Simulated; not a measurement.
**Magnetic orders of Zn$_{3}$Cr**

Method: DFT r2SCAN, scalar-relativistic, plane waves, PAW.

```
Zn Cr
1.0
     3.77776    0.00000    0.00000
     0.00000    3.77776    0.00000
     0.00000    0.00000    3.77776
Zn Cr
3 1
Direct
  0.00000 0.50000 0.50000
  0.50000 0.00000 0.50000
  0.50000 0.50000 0.00000
  0.00000 0.00000 0.00000
```

```
plane-wave cutoff                               : 500 eV
Γ-centred k-mesh                                : 12×12×12
occupation rule                                 : Gaussian smearing, 0.1 eV
list of starting moments (μB, in atom order)    : 0 0 0 3
check for lower electronic states after the SCF : off
```

All runs keep this geometry, which isn't relaxed for the lowest state (largest force there 0.000 eV/Å, pressure 5.4 GPa) and needn't be a stable compound; relaxing each order can shift differences of a few meV. r2SCAN tends to overstate moments in metals, so a weak moment here may be absent in the real material. Site moments are spin moments in atom-centred spheres that scale with the neighbour distance. The states are those that the runs reached from these starts; a lower one can exist. No antiferromagnetic start is among these.

Starts tried: no spin; ferromagnetic. Which state comes out lowest, and what are the moments?

The lowest state is ferromagnetic, reached from the start “ferromagnetic”, with site moments (μB) Zn -0.05 (×3), Cr +3.15.

```json
{"start": "no spin", "ends": "non-magnetic", "energy above lowest (meV/atom)": "113", "site moments (μB)": "none over 0.05", "gap on mesh (eV)": "metal", "P (GPa)": "-5.2"}
{"start": "ferromagnetic", "ends": "ferromagnetic", "energy above lowest (meV/atom)": "0.00", "site moments (μB)": "Zn -0.05 (×3), Cr +3.15", "gap on mesh (eV)": "metal", "P (GPa)": "5.4"}
```

Cost: 2 runs of about 1.7 core-minutes in all, on Arm Neoverse V1 (shared hosts).